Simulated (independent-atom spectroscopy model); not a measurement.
Calculated thin-foil intensities (RBEB ionisation, xraylib yields and rates) for an ideal detector. Only a fixed set of main lines is modelled (Kα, Kβ; from Sc Lℓ, Lη, Lα, Lβ1-4,6,15, Lγ1-3; from Gd Mα and Mβ, which are rough), and Siegbahn partners within 80 eV are merged at their weighted mean. Lines under 0.5 % are left out. Conditions: 60 keV beam, spectrum up to 40 keV.

**Question.** Every element of the compound shows at least one peak. Which elements are present, and in what ratio?

```
energy (keV)  relative intensity
       0.884                 1.3
       1.012                22.5
       1.035                 8.7
       1.107                 1.2
       2.307               100.0
       2.464                 6.2
       3.954                0.68
       4.289                 1.4
       4.465                17.6
       4.827                 7.7
       4.838                35.4
       4.897                 3.0
       5.157                 2.8
       5.263                15.4
       5.276                 2.3
       5.363                 3.5
       5.531                 1.3
       5.613                 5.7
       5.804                0.69
       6.054                 2.6
       6.335                 1.4
       8.631                15.3
       9.572                 2.1
      32.194                0.72
      34.279                0.58
      34.720                 1.1
```

In this model the signal per atom, relative to the largest, is 1.00 for the peak at 1.012, 0.889 for the peak at 2.307, 0.783 for the peak at 4.465, 0.786 for the peak at 4.838.

**Answer.** BaCe₂ZnS₅. Assignments: 0.884 Zn Lℓ, 1.012 Zn Lα1,2, 1.035 Zn Lβ1, 1.107 Zn Lβ3,4, 2.307 S Kα1,2, 2.464 S Kβ1,3, 3.954 Ba Lℓ, 4.289 Ce Lℓ, 4.465 Ba Lα1,2, 4.827 Ba Lβ1, 4.838 Ce Lα1,2, 4.897 Ba Lβ3,4, 5.157 Ba Lβ2,15, 5.263 Ce Lβ1, 5.276 Ce Lβ4, 5.363 Ce Lβ3, 5.531 Ba Lγ1, 5.613 Ce Lβ2,15, 5.804 Ba Lγ2,3, 6.054 Ce Lγ1, 6.335 Ce Lγ2,3, 8.631 Zn Kα1,2, 9.572 Zn Kβ1,3, 32.194 Ba Kα1, 34.279 Ce Kα2, 34.720 Ce Kα1. Intensity over signal per atom gives Zn 22.5/1.00 ≈ 22, S 100.0/0.889 ≈ 110, Ba 17.6/0.783 ≈ 22, Ce 35.4/0.786 ≈ 45, in the ratio 1 : 5 : 1 : 2.
